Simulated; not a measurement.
Q: ScF$_{3}$ (ReO3 type, Pm-3m) is relaxed with the unnamed program at the LDA level (PAW). What lattice parameters of the conventional cell result?

A: a = 3.973 Å.

Q: Is it a metal or does it have a gap at this level?

A: A gap of 6.36 eV, indirect.

The first step of the workflow began from a Materials Project structure, measured or hypothetical; the Crystallography Open Database files this formula in space group No. 221, but the cells were not matched. Whether it is the stable phase at ambient conditions was not checked. The cell was relaxed with LDA under the symmetry of its start; phonons on a q-mesh show weakly imaginary modes. No spin polarisation was allowed.

Potentials: the earlier of the program's two PAW sets. The files were generated under PBE; for other functionals the program regenerates the frozen cores, and for LDA and PBEsol the local potential too.
